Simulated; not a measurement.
Si (diamond, Fd-3m) at seven volumes, the unnamed program at the LDA level (PAW), scaled uniformly. One row is withheld.

```json
[
 {"V (Å³/atom)": "17.932", "P (GPa)": "?", "gap on the k-mesh (eV)": "?"},
 {"V (Å³/atom)": "18.524", "P (GPa)": "6.80", "gap on the k-mesh (eV)": "0.33"},
 {"V (Å³/atom)": "19.115", "P (GPa)": "3.13", "gap on the k-mesh (eV)": "0.40"},
 {"V (Å³/atom)": "19.706", "P (GPa)": "0.00", "gap on the k-mesh (eV)": "0.45"},
 {"V (Å³/atom)": "20.297", "P (GPa)": "-2.68", "gap on the k-mesh (eV)": "0.50"},
 {"V (Å³/atom)": "20.888", "P (GPa)": "-4.97", "gap on the k-mesh (eV)": "0.55"},
 {"V (Å³/atom)": "21.479", "P (GPa)": "-6.91", "gap on the k-mesh (eV)": "0.60"}
]
```

Question: Fit the shown pressures and predict the withheld one.

Answer: P = (3/2)B₀(x^(7/2) − x^(5/2))[1 + (3/4)(B′ − 4)(x − 1)] with x = (V₀/V)^(2/3). Least squares on the six rows gives V₀ = 19.705 Å³/atom, B₀ = 96.4 GPa, B′ = 4.27. At V = 17.932, x = 1.0649 and P = 11.12 GPa. The run itself gave 11.09 GPa.

Question: Do the same for the gap.

Answer: A parabola in y = ln(V/V₀) gives E_g = 0.45 + (1.8)y + (-1)y² eV; at y = -0.0943 that is 0.27 eV. The run gave 0.27 eV.

The LDA relaxation kept the symmetry of its start.

Potentials: the later of the program's two PAW sets.
